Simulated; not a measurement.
AlAs (zinc blende, space group No. 216) at seven volumes, HSE06 in a plane-wave PAW code, scaled uniformly. One row is withheld.

```tsv
V (Å³/atom)	P (GPa)	gap on the k-mesh (eV)
20.866	8.70	1.93
21.554	5.34	1.99
22.241	2.46	2.05
22.929	0.00	2.10
23.617	?	?
24.305	-3.92	2.18
24.993	-5.46	2.13
```

Problem. Fit the shown pressures and predict the withheld one.

Solution. P = (3/2)B₀(x^(7/2) − x^(5/2))[1 + (3/4)(B′ − 4)(x − 1)] with x = (V₀/V)^(2/3). Least squares on the six rows gives V₀ = 22.929 Å³/atom, B₀ = 75.8 GPa, B′ = 4.16. At V = 23.617, x = 0.9805 and P = -2.11 GPa. The run itself gave -2.11 GPa.

Problem. Do the same for the gap.

Solution. A parabola in y = ln(V/V₀) gives E_g = 2.10 + (1.2)y + (-8)y² eV; at y = 0.0296 that is 2.13 eV. The run gave 2.14 eV. The parabola is only a rough interpolation, and its curvature is no property of one band edge: the gap from Γ to X widens on expansion while the direct gap at Γ narrows, so the conduction minimum moves from X to Γ before the last row and the gap has a kink there.

Space group F-43m (zinc blende). Symmetry was held in the HSE06 relaxation. Scalar-relativistic: spin–orbit coupling is off unless named, which matters more the heavier the elements.

Potentials: the earlier of the program's two PAW sets. The files were generated under PBE; for other functionals the program regenerates the frozen cores, and for LDA and PBEsol the local potential too.
